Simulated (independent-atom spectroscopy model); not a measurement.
Calculated thin-foil intensities (RBEB ionisation, xraylib yields and rates) for an ideal detector. Only a fixed set of main lines is modelled (Kα, Kβ; from Sc Lℓ, Lη, Lα, Lβ1-4,6,15, Lγ1-3; from Gd Mα and Mβ, which are rough), and Siegbahn partners within 80 eV are merged at their weighted mean. Lines under 0.5 % are left out. Conditions: 120 keV beam, spectrum up to 10 keV.

Q: Which composition gives this spectrum?

```tsv
energy (keV)	relative intensity
1.204	4.5
1.245	1.7
1.379	100.0
1.419	42.7
1.490	5.9
2.016	2.7
2.120	0.80
2.293	70.6
2.307	30.2
2.395	25.4
2.464	1.9
2.467	5.6
2.518	2.4
2.623	0.87
2.831	0.88
```

In this model the signal per atom, relative to the largest, is 0.944 for the peak at 1.379, 1.00 for the peak at 2.293, 0.856 for the peak at 2.307.

A. Mo₂Se₃S
B. Mo₃Se₄S₂
C. MoSeS
D. Mo₃Se₂S₄

A: A. Assignments: 1.204 Se Lℓ, 1.245 Se Lη, 1.379 Se Lα1,2, 1.419 Se Lβ1, 1.490 Se Lβ3,4, 2.016 Mo Lℓ, 2.120 Mo Lη, 2.293 Mo Lα1,2, 2.307 S Kα1,2, 2.395 Mo Lβ1, 2.464 S Kβ1,3, 2.467 Mo Lβ3,4, 2.518 Mo Lβ2,15, 2.623 Mo Lγ1, 2.831 Mo Lγ2,3. Intensity over signal per atom gives Se 100.0/0.944 ≈ 110, Mo 70.6/1.00 ≈ 71, S 30.2/0.856 ≈ 35, in the ratio 3 : 2 : 1.
